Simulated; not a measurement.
The cell below is in an arbitrary setting: basis, origin, orientation and order of atoms are not standard.

```yaml
crystal:
  lattice:
    - [3.31442, 2.53060, 1.74783]
    - [2.17315, -1.99613, -1.23085]
    - [-3.77185, 1.96282, -1.53775]
  atoms:
    - { symbol: Ge, position: [0.42815, 0.56003, 0.23016] }
    - { symbol: Si, position: [0.92815, 0.06003, 0.23016] }
```

Q: Find the space group, the conventional cell and the occupied Wyckoff positions.

A: Cubic, point group m-3m, Pearson symbol cP2, CsCl type structure; the primitive cell holds 2 atoms. Sites, in one of the equivalent choices of origin:

Space group Pm-3m (No. 221); a = b = c = 3.1972 Å, α = β = γ = 90.00°

```tsv
atom	site	symmetry	x	y	z
Ge	1a	m-3m	0.0000	0.0000	0.0000
Si	1b	m-3m	0.5000	0.5000	0.5000
```

Cell and atoms are relaxed ones (PBEsol, not spin-polarised, no dispersion term). These elements were put into this structure type; it need not be a real phase. (spglib and pymatgen; tolerance 0.01 Å.)
